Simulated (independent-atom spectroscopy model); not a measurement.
# Li₂Al: photoelectron survey

Material: Li₂Al, density 1.382 g/cm³ (from a DFT-relaxed cell). Peak areas are calculated for a homogeneous solid (computed cross sections, dipole angular factors, TPP-2M paths, tabulated binding energies of the elements, no chemical shifts). The TPP-2M gap parameter is set to 0, which shortens the paths if the solid is an insulator. At this photon energy non-dipole terms are ignored and TPP-2M is extrapolated. Listed are full shells bound by more than 14 eV, with kinetic energy above 150 eV and area above 1 % of the strongest (a doublet is listed only if both partners pass the cuts on binding and kinetic energy, and then whole if its stronger partner passes 1 %); Auger lines and the 2s levels of N, O and F are left out, and shallow levels are bands in real solids.

Conditions: photon energy 2984.3 eV, 45° between source and analyser.

```
binding energy (eV)  assignment  relative intensity
               72.6       Al 2p                 4.4
              117.8       Al 2s                 9.9
             1559.0       Al 1s               100.0
```

No peak is listed for Li: its lines are not excited, lie outside the range or fall under the cut.
